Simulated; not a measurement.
Is this Ga2SeS3 stable against decomposition?

Computed with an electronic-structure code, DFT PBE, scalar-relativistic, plane waves, PAW. All cells share a 420 eV cutoff and Γ-centred k meshes spaced at most about 0.3 Å⁻¹ (about 0.25 or finer for metals, 2π included). No spin polarisation.

The zero of energy is the elements' standard structures at the same level; no fitted shifts are applied.

Temperature and zero-point effects are left out. The reference forms of S and Se are held partly by dispersion forces, which this level lacks.

The competitors are the elements and 6 reference phases of this chemical system (from databases or known types: Ga2S3, Ga2Se3, Ga2SeS, Ga3Se, GaS, GaSe), relaxed at the same level; other known phases may be missing.

The candidate was reached from: Y2AlCo3 type (R-3m).

```xyz
6
Lattice="3.4822 2.0104 3.0384 -3.4822 2.0104 3.0384 0.0000 -4.0208 3.0384" Properties=species:S:1:pos:R:3 pbc="T T T"
Ga    0.0000    0.0000    5.9380
Ga    0.0000    0.0000    3.1771
Se    0.0000    0.0000    0.0000
S    -1.7411    1.0052    1.5192
S     1.7411    1.0052    1.5192
S     0.0000   -2.0104    1.5192
```

Question: Into what would it decompose?

Answer: Its formation energy is 0.040 eV/atom. The lowest competing mixture at this composition is this:

```csv
phase,space group,source,share of atoms,ΔE_f (eV/atom)
Se,-,element,0.1667,0.000
Ga2S3,Cc (No. 9),COD,0.8333,-0.671
```

The mixture lies at -0.559 eV/atom, and the candidate lies 0.60 eV/atom above it. The candidate matches no cell in the subsets of the Crystallography Open Database and the Materials Project at hand. The margin is far too high for a likely synthesis.
